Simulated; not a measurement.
**A decomposition energy, worked out: TiIn2H6**

Method: DFT PBE, scalar-relativistic, plane waves, PAW. All cells share a 420 eV cutoff and Γ-centred k meshes spaced at most about 0.3 Å⁻¹ (about 0.25 or finer for metals, 2π included). No spin polarisation.

Formation energies are uncorrected and refer to the elements' standard structures at the same level (H₂ as a molecule).

All energies are static (0 K, no zero-point motion). With hydrogen, zero-point motion can shift formation energies by some tens of meV/atom.

A trial structure of TiIn2H6 (reached from: perovskite family, tilts a0a0a0, rock-salt order on the B sites; relaxed: space group Fm-3m (No. 225), a = 7.185 Å) has a formation energy of 0.203 eV/atom. At its composition the lowest mixture among the elements and 7 reference phases computed alike (others may be missing) consists of these:

```csv
phase,source,ΔE_f (eV/atom)
In (solid),element,-0.002
H2 (gas),element,0.000
TiH2 (I4/mmm),Materials Project,-0.494
```

The lowest database cell of In (-0.002) lies slightly below the reference, hence the non-zero entry.

Q: Write the balanced decomposition and find its energy per atom, per formula unit and per mole of formula units.

A: Balancing Ti, In and H gives TiIn2H6 → 2 In + 2 H2 + TiH2. The left side holds 9 atoms, and the products take 2/9 (In), 4/9 (H2) and 3/9 (TiH2) of them. The mixture therefore lies at 2/9 × (-0.002) + 4/9 × (0.000) + 3/9 × (-0.494) = -0.165 eV/atom. The reaction energy is -0.165 − (0.203) = -0.368 eV/atom. Times 9 atoms that is -3.312 eV per TiIn2H6, and times 96.485 it is -320 kJ per mole of TiIn2H6. Decomposition is downhill, so the trial structure is unstable against this mixture. Entropy of the gas would favour the products further at finite temperature.
